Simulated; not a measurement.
**Question.** Cu3Se2 in space group P-42_1m (No. 113; Cu on 2a, Cu on 4e, Se on 4e) is relaxed with plane-wave PAW LDA. What lattice parameters of the conventional cell result?

**Answer.** a = 6.136 Å, c = 4.302 Å.

**Question.** Give the free coordinates with the occupied sites.

**Answer.** In one choice of origin and axes:

```json
[
 {"atom": "Cu", "site": "2a", "symmetry": "-4..", "x": "0.0000", "y": "0.0000", "z": "0.0000"},
 {"atom": "Cu", "site": "4e", "symmetry": "..m", "x": "0.6458", "y": "0.1458", "z": "0.2334"},
 {"atom": "Se", "site": "4e", "symmetry": "..m", "x": "0.2660", "y": "0.2340", "z": "0.2723"}
]
```

**Question.** Is it a metal or does it have a gap at this level?

**Answer.** No gap at this level.

The workflow started from an entry of the Crystallography Open Database (COD). Whether it is the stable phase at ambient conditions was not checked. The LDA relaxation kept the symmetry of its start; whether a distortion lowers the energy is not shown. No spin polarisation was allowed. Scalar-relativistic: spin–orbit coupling is off unless named, which matters more the heavier the elements.

Potentials: the later of the program's two PAW sets.
